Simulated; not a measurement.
Starting cell, Mg2Si (antifluorite type, space group Fm-3m):

```
CELL_PARAMETERS angstrom
      0.00000     6.36484     6.36484
      3.18242     0.00000     3.18242
      3.18242     3.18242     0.00000
ATOMIC_POSITIONS crystal
  Si 0.00000 0.00000 0.00000
  Si 0.50000 0.00000 0.00000
  Mg 0.12500 0.25000 0.25000
  Mg 0.62500 0.25000 0.25000
  Mg 0.37500 0.75000 0.75000
  Mg 0.87500 0.75000 0.75000
```

Scan: atom 5 (Mg, nearest neighbour Si at 2.756 Å; its periodic images, 4.5 Å or more away, move with it) is displaced along Cartesian x, direction (1.000, 0.000, 0.000) in Cartesian axes, by s. The other atoms stay.

These are PBE (plane waves to 420 eV, PAW, scalar-relativistic) values and carry that method's errors. k mesh 7×7×7 (Γ-centred), Fermi-Dirac smearing 0.05 eV. Energies are smeared free energies. As the smearing reaches across the gap at some points, energies and forces of such displacements shift with the k mesh and the smearing. Mg2Si was relaxed with its symmetry unable to fall. The zero of ΔE is the undisplaced structure. The last digit holds for this mesh only.

```tsv
s (Å)	ΔE (meV/cell)
-0.550	684.7
-0.440	430.8
-0.330	239.0
-0.220	105.2
-0.110	26.1
0.000	0.0
0.110	26.0
0.220	104.7
0.330	237.8
0.440	428.7
0.550	682.6
```

Problem. What force constant k = d²E/ds² at s = 0 does the table give?

Solution. 4.3 eV/Å². It is the second difference of the nearest points, corrected with the next pair.

Problem. With k = 4.30 eV/Å² from the forces, is the well harmonic out to s = 0.550 Å?

Solution. ½ks² = 651 meV/cell against the computed 683 meV/cell, so the well is close to harmonic there.

(A displaced cell: forces are minus the slopes of the energy, force constants its curvatures, and phonons follow from these.)
